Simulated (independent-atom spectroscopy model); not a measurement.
Model calculation of the specular X-ray reflectivity by Parratt recursion with Névot-Croce roughness and Henke factors; no beam divergence or background; θ is the grazing angle of incidence, not 2θ. Photon energy 8047.8 eV (λ = 1.5406 Å).

Task: A film of TiSi₂ lies on SiO₂ (density 2.2 g/cm³, roughness 0.25 nm). What thickness, density and surface roughness give this curve?

```
θ (°)  log₁₀ R
 0.07    -0.01
 0.09    -0.02
 0.11    -0.02
 0.13    -0.02
 0.15    -0.03
 0.17    -0.03
 0.19    -0.04
 0.21    -0.05
 0.23    -0.07
 0.25    -0.09
 0.27    -0.17
 0.29    -0.64
 0.31    -0.70
 0.33    -1.27
 0.35    -1.25
 0.37    -1.24
 0.39    -1.83
 0.41    -1.80
 0.43    -1.60
 0.45    -1.91
 0.47    -2.49
 0.49    -2.09
 0.51    -2.00
 0.53    -2.37
 0.55    -2.93
 0.57    -2.46
 0.59    -2.34
 0.61    -2.66
 0.63    -3.35
 0.65    -2.88
 0.67    -2.65
 0.69    -2.85
 0.71    -3.58
 0.73    -3.40
 0.75    -2.97
 0.77    -3.02
 0.79    -3.56
 0.81    -4.12
 0.83    -3.36
 0.85    -3.23
```

Result: The curve was made with thickness 46.8 nm, density 3.76 g/cm³ and roughness 0.96 nm. In a fit the fringe spacing fixes the thickness, the fringe contrast, and the critical angle where the film's is the higher one, the density, and the decay at high angle the roughness. Three successive clear minima on this grid, from 0.63° to 0.81°, give λ/(2Δsin θ) ≈ 49 nm without a refraction correction.
